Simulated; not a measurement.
The cell whose phonons are given is a generated cell of TiAl: the first start was made by placing the elements on the sites of a structure type, and the end was not matched to a known phase here, so it may be hypothetical. Known forms of TiAl include space group No. 123.

Phonons of a relaxed structure of TiAl by density-functional perturbation theory (low response-accuracy setting, no LO–TO term) at Γ and zone-boundary points with q components 0 or ½ of the primitive reciprocal vectors. Level of theory: PBE (plane waves to 420 eV, PAW, scalar-relativistic). Γ-centred k-mesh 20×20×20, Fermi–Dirac smearing 0.05 eV. The values are rounded to 5 cm⁻¹; in metals and narrow-gap cells they move by 10 % and more with mesh and smearing.

```
TiAl
1.0
    1.44228     0.83270     4.66696
   -1.44228     0.83270     4.66696
    0.00000    -1.66540     4.66696
Al Ti
1 1
Direct
  0.00000   0.00000   0.00000
  0.50000   0.50000   0.50000
```

Space group R-3m (No. 166), AFLOW prototype AB_hR2_166_a_b (L1_1, as in CuPt).

Task: Is this structure dynamically stable at those wavevectors?

Result: No instability shows at these points (nothing beyond 15i cm⁻¹, the threshold used here). Other wavevectors were not sampled, so this does not prove stability.

Task: Give the phonon wavenumbers.

Result: 
| q | wavenumbers (cm⁻¹; i marks imaginary) |
|---|---|
| Γ | 0 (×3), 175 (×2), 320 |
| L (½, 0, 0) | 170, 180, 185, 210, 255, 280 |
| F (½, ½, 0) | 100, 125, 185, 225, 290, 310 |
| T (½, ½, ½) | 60 (×2), 140 (×2), 220, 265 |

No spin polarisation in the result.
